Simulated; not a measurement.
Input:

MgS (rock salt), conventional cell a = b = c = 5.182 Å, α = β = γ = 90.00°. The calculation uses the primitive cell of 2 atoms, to which meshes and values per cell refer.

E(V) scan at fixed shape, V₀ the volume above. Symmetry pins the atoms to their sites.

These are PBEsol (plane waves to 420 eV, PAW, scalar-relativistic) values and carry that method's errors. k mesh 11×11×11 (Γ-centred), Fermi-Dirac smearing 0.05 eV. E stands for the smeared free energy. Stress and pressure are positive under compression. MgS was relaxed with its symmetry unable to fall. The relaxation of MgS began in P3_121 and ended in this group. ΔE is measured from the relaxed starting cell.

The scan covers V/V₀ from 0.900 to 1.100 in 9 points.

**Question.** What is the fitted pressure derivative B₀′?

**Answer.** 4.1.

**Question.** What bulk modulus B₀ follows from a third-order Birch-Murnaghan fit?

**Answer.** 78.1 GPa.

(Under strain, the slope of the energy per volume gives the stress and its curvature an elastic modulus.)
